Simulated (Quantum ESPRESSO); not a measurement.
Band energies of GeSi

```xyz
2
Lattice="0.0000 2.7692 2.7692 2.7692 0.0000 2.7692 2.7692 2.7692 0.0000" Properties=species:S:1:pos:R:3 pbc="T T T"
Si     0.0000     0.0000     0.0000
Ge     1.3846     1.3846     1.3846
```

PBE (pw.x of Quantum ESPRESSO, ONCV potentials, without SOC); path ΓXWKΓLUWLK,UX; energies in eV from the valence-band maximum.

```
k (1/Å)  point  band 5  band 6  band 7  band 8  band 9  band 10  band 11  band 12
-------  -----  ------  ------  ------  ------  ------  -------  -------  -------
0.00         Γ  -24.37  -12.42    0.00    0.00    0.00     1.67     2.54     2.54
0.57            -24.37  -11.38   -4.08   -1.98   -1.98     1.07     3.06     5.78
1.13         X  -24.37   -8.79   -7.97   -2.99   -2.99     0.61     0.91     9.66
1.25            -24.37   -8.78   -7.95   -3.10   -3.10     0.83     1.14     9.19
1.70         W  -24.37   -8.69   -7.80   -3.94   -3.87     4.42     4.43     4.58
1.84            -24.37   -8.80   -7.72   -4.14   -3.47     2.99     4.36     5.44
2.10         K  -24.37   -8.98   -7.62   -4.34   -2.55     1.21     4.16     7.37
2.50            -24.37  -10.47   -5.97   -3.83   -1.43     2.27     4.76     5.05
3.01            -24.37  -12.13   -2.23   -1.10   -0.18     2.33     2.85     3.03
3.31         Γ  -24.37  -12.42    0.00    0.00    0.00     1.67     2.54     2.54
3.60            -24.37  -12.14   -2.39   -0.42   -0.42     1.79     3.12     3.12
4.09            -24.37  -10.64   -6.60   -1.24   -1.24     0.97     3.59     3.59
4.29         L  -24.37  -10.24   -7.25   -1.32   -1.32     0.89     3.54     3.54
4.69            -24.37   -9.74   -7.16   -3.68   -1.99     1.80     4.66     5.24
4.98         U  -24.37   -8.98   -7.62   -4.34   -2.55     1.21     4.16     7.37
5.18            -24.37   -8.87   -7.68   -4.23   -3.17     2.31     4.27     5.96
5.38         W  -24.37   -8.69   -7.80   -3.94   -3.87     4.42     4.43     4.58
5.79            -24.37   -9.73   -7.16   -3.61   -2.25     2.77     3.28     5.82
6.19         L  -24.37  -10.24   -7.25   -1.32   -1.32     0.89     3.54     3.54
6.27            -24.37  -10.21   -7.24   -1.58   -1.36     1.14     3.49     3.64
6.79            -24.37   -9.16   -7.45   -4.37   -2.43     1.34     4.82     6.81
6.88         K  -24.37   -8.98   -7.62   -4.34   -2.55     1.21     4.16     7.37
6.88         U  -24.37   -8.98   -7.62   -4.34   -2.55     1.21     4.16     7.37
7.28         X  -24.37   -8.79   -7.97   -2.99   -2.99     0.61     0.91     9.66
```

The PBE gap is indirect, 0.56 eV, from Γ to 80 % of the way from Γ to X; the smallest direct gap is 1.67 eV.

Spin-orbit splittings are left out.

Geometry relaxed with PBEsol.

The structure is a Materials Project entry; no match was found in the copy of COD used, and its stability was not checked.
